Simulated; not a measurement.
**Thermal barriers: the amorphous limit**

A short materials screen. The layers that confine heat around a phase-change memory cell, and thermal barrier coatings, want the lowest attainable thermal conductivity.

The yardstick is sapphire. High-temperature limit of the Cahill–Pohl model. A layer 5 nm thick carries 2 GW/m².

Where the numbers come from: v_l, v_t, Young's modulus: r²SCAN, elastic tensor, Hill average; volume per atom: r²SCAN, relaxed cell; gap: r²SCAN.

Working rules: κ_min = k_B n^(2/3)(v_l + 2v_t)/2.48 = 0.5567 (v_l + 2v_t)/V^(2/3); drop = flux × thickness/κ_min (the layer alone; the thermal resistance of its interfaces, which can matter as much in so thin a layer, is left out); relative value = κ_min/κ_min,ref.

| crystal | v_l (km/s) | v_t (km/s) | V (Å³/atom) | Young's modulus (GPa) | E_g (eV) | κ_min (W/(m·K)) | temperature drop (K) | κ_min (relative) |
|---|---|---|---|---|---|---|---|---|
| ZrO2 (Pca2₁) | 7.63 | 4.23 | 11.39 | 273 | 4.40 | 1.769 | 5.7 | 0.56 |
| sapphire (α-Al2O3), reference | 10.93 | 6.43 | 8.50 | 408 | 7.14 | 3.180 | 3.1 | 1.00 |
| polar orthorhombic HfO2 (Pca2₁) | 6.03 | 3.37 | 11.13 | 302 | 4.94 | 1.426 | 7.0 | 0.45 |
| LiTaO3 (R3c) | 5.88 | 3.53 | 10.51 | 226 | 4.35 | 1.501 | 6.7 | 0.47 |

Over 15 meV/atom above the lowest phase of their formula at hand: ZrO2 (17 meV/atom, r²SCAN), polar orthorhombic HfO2 (21 meV/atom, r²SCAN). Spin–orbit coupling is left out unless named; in separate runs it moves the gap by polar orthorhombic HfO2 −0.05 eV (r²SCAN), LiTaO3 −0.12 eV (r²SCAN); it moves the gap of ZrO2 by under 0.05 eV.

The steps for LiTaO3:

- κ_min = 0.5567 × (5.88 + 2 × 3.53)/10.51^(2/3) = 1.501 W/(m·K)
- temperature drop: 2 GW/m² × 5 nm/1.501 = 6.7 K
- relative κ_min: 1.501/3.180 = 0.47

In order of relative κ_min, lowest first: polar orthorhombic HfO2 (0.45 ± 0.010), LiTaO3 (0.47 ± 0.011), ZrO2 (0.56 ± 0.012), sapphire (1.00 ± 0.022). The ± follows from allowances picked for this note (v_l 3 %, v_t 3 %, volume per atom 1 %), carried to first order and added in quadrature, each row's own inputs moving alone; ≈ joins neighbours closer than their two ± added in quadrature. On this figure 3 of 3 candidates do clearly better than the reference.

Sought here are low κ_min and high Young's modulus, for a stiff confining layer (thermal barrier coatings rather want a low modulus, which eases thermal stress); no other row betters these on both counts: polar orthorhombic HfO2 (1.426, 302); sapphire (3.180, 408). The reference is on the front.

κ_min estimates the floor for disordered forms near or above the Debye temperature; it is no prediction for the crystal, which as a rule conducts more, and far more where bonds are stiff. Only crystals with gaps over 1.2 eV at this level were drawn, so that electrons carry little heat when undoped. Where several phases of a formula are at hand, those over 0.1 eV/atom above the lowest were not drawn (by r²SCAN where it compared them, else by the largest value; a layered or molecular lowest phase counts only with a dispersion term); other phases could lie lower still. Crystals of Pb, Bi, Tl or Hg, those whose gap spin–orbit coupling moves by over 0.3 eV, and those of Te, I or Sb with no such test at hand were not drawn. The rows are a sample and no shortlist: familiar crystals first, some related and some not, whatever their agreement with measurement; tables with many equal figures were not kept. Limits of the draw: no hydrogen; for moduli and speeds, an anisotropy index under 2.5, no layered crystals; no unfamiliar magnets, and cubic perovskites only if shown or known to be stable. As a rule kept out of such tables: 4f compounds, open-shell compounds run without a Hubbard term, cells found unstable in the tests at hand, cells close to a higher symmetry, and runs set to a pressure or over 12 % in volume from the crystal's fullest run.
